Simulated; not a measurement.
The end point of a relaxation of Y. Space group P6₃/mmc (No. 194), hcp (Mg type). All values below come from PBEsol (plane waves to 420 eV, PAW, scalar-relativistic).

```cif
data_Y2
_chemical_formula_sum 'Y2'
_space_group_name_H-M_alt 'P 1'
_space_group_IT_number 1
_cell_length_a 3.59943
_cell_length_b 3.59943
_cell_length_c 5.58709
_cell_angle_alpha 90.000
_cell_angle_beta 90.000
_cell_angle_gamma 120.000
loop_
_space_group_symop_operation_xyz
  'x, y, z'
loop_
_atom_site_label
_atom_site_type_symbol
_atom_site_fract_x
_atom_site_fract_y
_atom_site_fract_z
_atom_site_occupancy
Y1 Y 0.33333 0.66667 0.75000 1
Y2 Y 0.66667 0.33333 0.25000 1
```

| Property | Value |
|---|---|
| Volume per atom | 31.34 Å³ |
| Band gap | zero (metallic) |
| Density of states at the Fermi level | about 2.0 states/eV/atom (0.05 eV Fermi–Dirac broadening, 15×15×9 k-mesh) |
| Shortest distances | Y–Y 3.48 Å |
| k-mesh | 15×15×9 |

No spin polarisation in the result.

The run could not lose the symmetry of its start.

All atoms sit on sites fixed by symmetry, so only the cell could relax.
